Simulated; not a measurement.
# CdIn under strains and displacements

All numbers below come from DFT PBEsol, scalar-relativistic, plane waves, PAW.

Plane waves to 420 eV, a k mesh through Γ of 14×14×6 on the computed 2-atom cell and Gaussian smearing (0.10 eV); no spin polarisation.

Reference cell:

```
Cd In
1.0
     3.14011    0.00000    0.00000
    -1.57006    2.71942    0.00000
     0.00000    0.00000    5.77185
Cd In
1 1
Cartesian
  0.0000 0.0000 2.8859
  1.5701 0.9065 0.0000
```

Each variant moves atoms of this cell by the vectors given, if any (Å), and then applies a symmetric strain (tensor components, Cartesian axes). The reference cell isn't relaxed at this level. Energies are per atom at zero smearing, counted from the lowest variant. Pressure is positive in compression.

1. strain (xx yy zz yz xz xy, %) 2.94 2.60 4.27 -0.10 -0.14 -0.87; moves: Cd1 (0.079, 0.004, -0.061); In2 (-0.079, -0.004, 0.061)
2. strain (xx yy zz yz xz xy, %) 3.30 3.28 1.86 0.00 -1.00 0.00; moves: Cd1 (0.000, 0.030, 0.000); In2 (0.000, -0.030, 0.000)
3. strain (xx yy zz yz xz xy, %) -1.71 0.07 -0.49 -0.70 0.00 0.00; moves: Cd1 (0.000, -0.068, 0.073); In2 (0.000, 0.068, -0.073)
4. strain (xx yy zz yz xz xy, %) 0.41 -0.12 -1.35 0.24 0.43 0.07; moves: Cd1 (-0.032, 0.079, -0.052); In2 (0.032, -0.079, 0.052)

| variant | ΔE (meV/atom) | P (GPa) | largest force (eV/Å) | gap on mesh (eV) | space group |
| --- | --- | --- | --- | --- | --- |
| 1 | 49.1 | -3.93 | 0.10 | 0 | P1 |
| 2 | 34.7 | -3.92 | 0.00 | 0 | C2 |
| 3 | 6.5 | -0.11 | 0.24 | 0 | Cm |
| 4 | ? | ? | ? | ? | ? |

Task: Give the withheld rows.

Result:
| variant | ΔE (meV/atom) | P (GPa) | largest force (eV/Å) | gap on mesh (eV) | space group |
| --- | --- | --- | --- | --- | --- |
| 4 | 0.0 | -0.84 | 0.18 | 0 | P1 |

Run times: 4 timed runs behind this (PBEsol single point; inputs of 2 atoms) needed 21 to 49 s of wall time each, on one thread (processor not recorded). The program was a development build.
